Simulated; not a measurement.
Convergence of TaTi3 with the k-point mesh

Theory: DFT PBE, scalar-relativistic, plane waves, PAW.

```
Ti Ta
1.0
     0.00000    3.26653    3.26653
     3.26653    0.00000    3.26653
     3.26653    3.26653    0.00000
Ti Ta
3 1
Direct
  0.25000 0.25000 0.25000
  0.75000 0.75000 0.75000
  0.50000 0.50000 0.50000
  0.00000 0.00000 0.00000
```

```json
{
  "plane-wave cutoff": "420 eV",
  "occupation rule": "Gaussian smearing, 0.1 eV",
  "spin treatment": "unpolarised"
}
```

The atoms stay fixed while the k-point mesh is varied. ΔE is the energy extrapolated to zero smearing, less that of the reference run (18×18×18). The cell isn't necessarily relaxed at this level. The meshes are Γ-centred. Spin–orbit coupling is left out. Pressure is positive in compression.

Q: Tried: 1×1×1, 2×2×2, 4×4×4, 6×6×6, 8×8×8, 10×10×10, 12×12×12, 14×14×14, 16×16×16, 18×18×18. From which k-point mesh on does the energy per atom stay within 100, 10 and 1 meV of the reference?

A: 2×2×2 for 100 meV, 6×6×6 for 10 meV, 8×8×8 for 1 meV. The reference itself isn't shown to be converged.

```
    mesh  ΔE (meV/atom) P (GPa) irreducible points
   1×1×1          -1172   -15.78                   1
   2×2×2           2.20    -0.91                   3
   4×4×4           28.9    -0.52                   8
   6×6×6          -2.80     0.08                  16
   8×8×8          -0.79    -0.27                  29
10×10×10           0.43    -0.30                  47
12×12×12          -0.08    -0.30                  72
14×14×14          -0.16    -0.28                 104
16×16×16          -0.38    -0.31                 145
18×18×18           0.00    -0.28                 195
```

Time and hardware: 10 timed runs behind this (PBE single point; inputs of 4 atoms) took 0.42 to 11 s of wall time each (median 2.4 s), on 2 threads (processor not recorded). The program was a development build.
